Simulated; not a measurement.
From a trial cell to the properties of Th₃Pa

Level of theory: DFT, LDA, scalar-relativistic, collinear spin; plane waves to 420 eV with PAW datasets, Γ-centred 6×6×6 mesh, 0.05 eV Gaussian smearing. The datasets are the program's generated set soft_2.

The chain of runs began from a structure of the Materials Project database, expanded in volume; all values here are this work's own. Such entries can be computed or ordered models and not known phases.

The first cell:

```cif
data_structure
_symmetry_space_group_name_H-M 'P 1'
_symmetry_Int_Tables_number 1
_cell_length_a 5.0602
_cell_length_b 5.0602
_cell_length_c 5.0602
_cell_angle_alpha 90.000
_cell_angle_beta 90.000
_cell_angle_gamma 90.000
_cell_volume 129.57
loop_
_atom_site_label
_atom_site_type_symbol
_atom_site_fract_x
_atom_site_fract_y
_atom_site_fract_z
_atom_site_occupancy
Pa1 Pa 0.00000 0.00000 0.00000 1
Th1 Th 0.00000 0.50000 0.50000 1
Th2 Th 0.50000 0.00000 0.50000 1
Th3 Th 0.50000 0.50000 0.00000 1
```

Starting moments (μB, in the order of the atoms): 2.0, 0.0, 0.0, 0.0.

The runs in order:

```tsv
run	level	k-mesh	kind	V (Å³/atom)	P (GPa)	E − E(final) (meV/atom)	gap on the mesh (eV)
1	LDA	6×6×6	fixed cell	32.39	-8.9	144.1	metal
2	LDA	6×6×6	fixed cell	30.77	-6.6	63.8	metal
3	LDA	6×6×6	fixed cell	29.23	-3.6	14.0	metal
4	LDA	6×6×6	fixed cell	28.34	-1.5	0.0	metal
```

At this volume the pressure is -1.5 GPa; it isn't quite the equilibrium of this level of theory.

The final structure (symmetry read at 0.01 Å). It takes space group Pm-3m (No. 221, cubic). The conventional cell has a = 4.840 Å, b = 4.840 Å, c = 4.840 Å, α = 90.00°, β = 90.00°, γ = 90.00°. Pa (site symmetry m-3m) is surrounded by 12 Th at 3.42 Å. Th (site symmetry 4/mmm) is surrounded by 4 Pa at 3.42 Å and 8 Th at 3.42 Å. (Shells end 15 % past the nearest neighbour.)

```tsv
atom	site	symmetry	x	y	z
Pa	1a	m-3m	0.0000	0.0000	0.0000
Th	3c	4/mm.m	0.0000	0.5000	0.5000
```

- At the final geometry the gap, band path included, is zero (metallic) and no site carries a moment.
- The runs in the table took roughly 2.7 core-minutes.

**Why it comes out so.**

The calculation's cell holds 49 valence electrons, an odd number. Without magnetic order each band takes two, so one stays part-filled and the crystal must be a metal. (Only strong correlation, outside this picture, could make a Mott insulator of it.)

These numbers lack spin–orbit coupling. The starting moments died out; a magnetic state reached from other starts isn't excluded.
